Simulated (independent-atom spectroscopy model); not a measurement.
**X-ray reflectivity of Ag / SrTiO₃**

Simulated: specular X-ray reflectivity by Parratt recursion with Névot-Croce roughness and Henke factors; no beam divergence or background; θ is the grazing angle of incidence, not 2θ. Photon energy 10000 eV; layers from the top.

```
 layer  density (g/cm³)  thickness (nm)  roughness of its top (nm)
    Ag            10.31            4.61                       0.39
SrTiO₃             5.12       substrate                       0.67
```

(θ (°), log₁₀ R): (0.100, -0.02), (0.150, -0.03), (0.200, -0.04), (0.250, -0.10), (0.300, -0.40), (0.350, -0.61), (0.400, -0.82), (0.450, -1.04), (0.500, -1.26), (0.550, -1.51), (0.600, -1.77), (0.650, -2.06), (0.700, -2.37), (0.750, -2.70), (0.800, -3.00), (0.850, -3.19), (0.900, -3.24), (0.950, -3.21), (1.000, -3.19), (1.050, -3.20), (1.100, -3.23), (1.150, -3.30), (1.200, -3.39), (1.250, -3.51), (1.300, -3.64), (1.350, -3.80), (1.400, -3.96), (1.450, -4.13), (1.500, -4.28), (1.550, -4.40), (1.600, -4.48), (1.650, -4.54), (1.700, -4.58), (1.750, -4.61), (1.800, -4.66), (1.850, -4.72), (1.900, -4.79), (1.950, -4.87), (2.000, -4.97), (2.050, -5.07)

The reflectivity stays below one half from 0.3° on. Away from its ends the grid shows 1 minimum deeper than 0.02 in log₁₀ R, and log₁₀ R is -5.1 at 2.05°.
